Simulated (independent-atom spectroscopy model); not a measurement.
Simulated ion backscattering from a thin film (Rutherford cross sections with L'Ecuyer screening, mean atomic weights, no energy loss or resonances); ideal resolution, and atoms about as light as the ion give no peak. Conditions: 0.3 MeV ¹H ions, scattering angle 120°.

Q: Which composition gives this spectrum?

| energy (keV) | relative intensity |
| --- | --- |
| 291.6 | 83.5 |
| 295.0 | 100.0 |

In this model the signal per atom, relative to the largest, is 0.418 for the peak at 291.6, 1.00 for the peak at 295.0.

A. HfPd₂
B. HfPd₅
C. Hf₂Pd
D. HfPd₃

A: A. Assignments: 291.6 Pd, 295.0 Hf. Intensity over signal per atom gives Pd 83.5/0.418 ≈ 200, Hf 100.0/1.00 ≈ 100, in the ratio 2 : 1.
